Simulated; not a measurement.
SrCeN$_{2}$:
```
SrCeN2
1.0
    1.80809     1.04390     5.92016
   -1.80809     1.04390     5.92016
    0.00000    -2.08781     5.92016
N Ce Sr
2 1 1
Cartesian
  0.00000   0.00000   4.18083
  0.00000   0.00000  13.57965
  0.00000   0.00000   8.88024
  0.00000   0.00000   0.00000
```

Plane-wave PAW PBEsol gives a gap of 1.02 eV without spin–orbit coupling, maximum at F, minimum at F.

**Question.** What happens when spin–orbit coupling is switched on?

**Answer.** The gap decreases by 0.09 eV, to 0.93 eV; maximum at F, minimum at F.

**Question.** Give the electron effective mass with spin–orbit coupling.

**Answer.** 0.46, 0.58, 2.8 mₑ (principal values).

**Question.** Give the hole effective mass with spin–orbit coupling.

**Answer.** 0.49, 0.97, 1.6 mₑ (principal values).

Space group R-3m. The workflow started from an entry of the Crystallography Open Database (COD). Its standing as an ambient phase is unchecked. The cell was relaxed with PBEsol under the symmetry of its start; whether a distortion lowers the energy is not shown. The workflow began spin-polarised and lost its moments. The 4f shell is in the valence. No Hubbard U is applied.

Potentials: the later of the program's two PAW sets.
